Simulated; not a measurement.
Starting cell, ZrIr₃ (Cu3Au type):

```xyz
8
Lattice="7.8214 0.0000 0.0000 0.0000 3.9107 0.0000 0.0000 0.0000 3.9107" Properties=species:S:1:pos:R:3 pbc="T T T"
Zr     0.0000     0.0000     0.0000
Zr     3.9107     0.0000     0.0000
Ir     1.9553     1.9553     0.0000
Ir     5.8660     1.9553     0.0000
Ir     0.0000     1.9553     1.9553
Ir     3.9107     1.9553     1.9553
Ir     1.9553     0.0000     1.9553
Ir     5.8660     0.0000     1.9553
```

The atoms are displaced by Q × the pattern below (from a DFPT mode at X = (0.5, 0.0, 0.0), largest move 1; Q in Å), at fixed cell. (q is in reciprocal vectors of the primitive cell; the cell shown is doubled to hold the pattern.)

```csv
atom,x,y,z
Ir3,1.000,0.000,0.000
Ir4,-1.000,0.000,0.000
Ir7,1.000,0.000,0.000
Ir8,-1.000,0.000,0.000
```

Atoms not listed stay in place.

Method: LDA (plane waves to 420 eV, PAW, scalar-relativistic). k mesh 6×12×12 (Γ-centred), Fermi-Dirac smearing 0.05 eV. E stands for the smeared free energy. Compression counts positive. With partly filled bands, energies and forces of such displacements shift with the k mesh and the smearing. Spin-orbit coupling is left out, though Ir is heavy. ZrIr3 is run without spin polarisation. ZrIr3 was relaxed with its symmetry unable to fall. The zero of ΔE is the undisplaced structure.

```
Q (Å)   −dE/dQ from forces (eV/Å)  P (GPa)  ΔE (eV/cell)
------  -------------------------  -------  ------------
-0.180                     12.482      ___           ___
-0.150                     10.334      3.8         0.770
-0.120                      8.225      2.5           ___
-0.090                      6.144      1.4         0.276
-0.060                      4.085      0.6         0.122
-0.030                      2.039      0.2         0.031
0.000                       0.000      0.0         0.000
0.030                      -2.039      0.2         0.031
0.060                      -4.085      0.6         0.122
0.090                      -6.144      1.4         0.276
0.120                      -8.225      2.5           ___
0.150                     -10.334      3.8         0.770
0.180                     -12.482      ___           ___
```

Problem. Some entries are withheld; supply them.

Solution. 
- -0.180, P (GPa): 5.5
- -0.180, ΔE (eV/cell): 1.112
- -0.120, ΔE (eV/cell): 0.491
- 0.120, ΔE (eV/cell): 0.491
- 0.180, P (GPa): 5.5
- 0.180, ΔE (eV/cell): 1.112

(For displaced atoms, the force is minus the slope of the energy, and its curvature is a force constant, which sets phonon frequencies.)
